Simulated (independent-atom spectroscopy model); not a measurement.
## X-ray reflectivity of CoSi₂ / InP

Calculated: specular X-ray reflectivity by Parratt recursion with Névot-Croce roughness and Henke factors; no beam divergence or background; θ is the grazing angle of incidence, not 2θ. Photon energy 8047.8 eV; layers from the top.

| layer | density (g/cm³) | thickness (nm) | roughness of its top (nm) |
| --- | --- | --- | --- |
| CoSi₂ | 4.31 | 3.6 | 0.5 |
| InP | 4.81 | substrate | 0.84 |

(θ (°), log₁₀ R): (0.100, -0.03), (0.150, -0.04), (0.200, -0.06), (0.250, -0.11), (0.300, -0.37), (0.350, -1.05), (0.400, -1.47), (0.450, -1.79), (0.500, -2.05), (0.550, -2.28), (0.600, -2.48), (0.650, -2.65), (0.700, -2.81), (0.750, -2.95), (0.800, -3.08), (0.850, -3.20), (0.900, -3.31), (0.950, -3.42), (1.000, -3.52), (1.050, -3.62), (1.100, -3.72), (1.150, -3.82), (1.200, -3.92), (1.250, -4.02), (1.300, -4.12), (1.350, -4.22), (1.400, -4.32), (1.450, -4.42), (1.500, -4.52), (1.550, -4.62), (1.600, -4.71), (1.650, -4.81), (1.700, -4.90), (1.750, -4.99), (1.800, -5.08), (1.850, -5.17), (1.900, -5.26), (1.950, -5.34), (2.000, -5.43), (2.050, -5.51)

The reflectivity stays below one half from 0.3° on. Away from its ends the grid shows no minima deeper than 0.02 in log₁₀ R, and log₁₀ R is -5.5 at 2.05°.
